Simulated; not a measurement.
MgTe:
```cif
data_Mg4Te4
_chemical_formula_sum 'Mg4 Te4'
_space_group_name_H-M_alt 'P 1'
_space_group_IT_number 1
_cell_length_a 4.60616
_cell_length_b 4.60616
_cell_length_c 15.01153
_cell_angle_alpha 90.000
_cell_angle_beta 90.000
_cell_angle_gamma 120.000
loop_
_space_group_symop_operation_xyz
  'x, y, z'
loop_
_atom_site_label
_atom_site_type_symbol
_atom_site_fract_x
_atom_site_fract_y
_atom_site_fract_z
_atom_site_occupancy
Mg1 Mg 0.00000 0.00000 0.00057 1
Mg2 Mg 0.00000 0.00000 0.50057 1
Mg3 Mg 0.66667 0.33333 0.75015 1
Mg4 Mg 0.33333 0.66667 0.25015 1
Te1 Te 0.00000 0.00000 0.81264 1
Te2 Te 0.00000 0.00000 0.31264 1
Te3 Te 0.66667 0.33333 0.56227 1
Te4 Te 0.33333 0.66667 0.06227 1
```

Relaxed with PBE.

Decompose the optical modes at the zone centre into irreducible representations, and say which are infrared and Raman allowed.

Point group 6mm: Γ_opt = 3A1 + 4B1 + 3E1 + 4E2. Infrared: A1, E1. Raman: A1, E1, E2.

Assign frequencies (DFPT, the unnamed program at the PBE level (PAW); without the LO–TO term).

E2 31, E2 32, E1 40, B1 79, B1 80, A1 114, E1 224, E2 225, A1 227, E2 228, E1 230, A1 257, B1 266, B1 269 cm⁻¹.

Subscripts of B labels follow the axes of the standard setting.

Space group P6_3mc. A made-up cell: these elements were put on the sites of a structure type; the Crystallography Open Database files this formula in space group No. 186, but the cells were not matched. Whether it is the stable phase at ambient conditions was not checked. The cell was relaxed with PBE under the symmetry of its start; its stability against distortions is not shown here. Scalar-relativistic: spin–orbit coupling is off unless named, which matters more the heavier the elements.

Potentials: the later of the program's two PAW sets.
